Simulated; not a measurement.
Sb2Se3: Sb-121 nuclear quadrupole resonance

Cell: a computed structure from the Materials Project (it need not be an observed phase).

Space group Pnma (No. 62); a = 12.3621, b = 4.0016, c = 11.7136 Å.

| site | Wyckoff | site symmetry | x | y | z |
| --- | --- | --- | --- | --- | --- |
| Sb1 | 4c | .m. | 0.1403 | 0.7500 | 0.0381 |
| Sb5 | 4c | .m. | 0.0338 | 0.2500 | 0.3296 |
| Se9 | 4c | .m. | 0.9483 | 0.7500 | 0.1275 |
| Se13 | 4c | .m. | 0.2053 | 0.2500 | 0.1921 |
| Se17 | 4c | .m. | 0.6273 | 0.7500 | 0.0541 |

One atom of each set is listed.

Computed with an electronic-structure code: DFT, r2SCAN, plane waves and PAW, scalar-relativistic, 500 eV cutoff, Γ-centred 3×7×3 k-points, Fermi–Dirac smearing 0.02 eV.

Sb-121: I = 5/2, Q = -543.0 mb (year-2017 value). Static lattice, zero field.

Sites with a gradient: Sb1 (4 atoms; 3 Se at 2.59–2.81 Å; also 2 Se at 2.99 Å); Sb5 (4 atoms; 3 Se at 2.66–2.68 Å; also 3 Se at 3.27–3.30 Å).

(1) The simulated spectrum has lines at 33.6, 35.9, 59.6, 71.5 MHz. Sort them into the sets that belong together, and say which site each set most likely comes from.

Results:

(1) For I = 5/2 and η = 0 the lines are 3|C_Q|/20 and twice that; η pulls their ratio below 2. Sb1: 35.9, 71.5 MHz (|C_Q| = 238 MHz, η = 0.05). Sb5: 33.6, 59.6 MHz (|C_Q| = 203 MHz, η = 0.32).

The sites follow from the calculation. At Sb5 V_zz stands upright on the plane through its three neighbours (within 11°). Like point charges on the first shell alone (each adding as 1/d³) would give the same order.

Without spin–orbit coupling (the program notes it for Sb) the gradients can shift by some per cent, and by up to a factor of two, as the program warns. With these PAW files V_zz is typically within 2 to 3 % of all-electron values, but misses above 10 % occur on Sb.

Time and hardware: the run behind this (20 atoms in its input) took 2.8 min on 2 threads of Arm Neoverse V2, with a peak memory of 3.4 GiB. Launch command: `dft run input.yaml --threads 2 --pin off --max-ram 5120MiB --backend cpu --events-out ev --progress --plain --runs-dir out`. The host was shared, and the program was a development build.
